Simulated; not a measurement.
In DFT-PBEsol with PAW potentials, Ge in the cubic phase (Fd-3m; Ge on 8b, Ge on 32e, Ge on 96g) relaxes to a = 15.245 Å. Ge on 8b has 4 nearest neighbours from 2.43 Å (tetrahedral); Ge on 32e has 4 nearest neighbours from 2.43 Å (tetrahedral); Ge on 96g has 4 nearest neighbours from 2.45 Å (tetrahedral).

The Kohn–Sham gap is 0.73 eV (direct). The valence maximum lies at L and the conduction minimum at L (4 equivalent valleys). The screened hybrid HSE06 puts the gap at 1.43 eV. The electron mass is 0.16, 0.16, 0.21 mₑ (principal values). The hole mass is 0.25, 0.25, 2.3 mₑ (principal values).

An equation-of-state fit gives a bulk modulus of 59.1 GPa. The relaxed-ion elastic constants in GPa are C11 = 111, C12 = 33.2, C44 = 38.6. The elastic constants imply a Debye temperature near 322 K. The highest mode at Γ lies at 281 cm^-1.

The first step of the workflow began from a Materials Project structure, measured or hypothetical. Its sites differ from those of the usual phase in this space group: another stacking or structure type. Symmetry was held in the PBEsol relaxation; whether a distortion lowers the energy is not shown. Spin–orbit coupling is left out wherever it is not named.

Potentials: the earlier of the program's two PAW sets. The files were generated under PBE; for other functionals the program regenerates the frozen cores, and for LDA and PBEsol the local potential too.
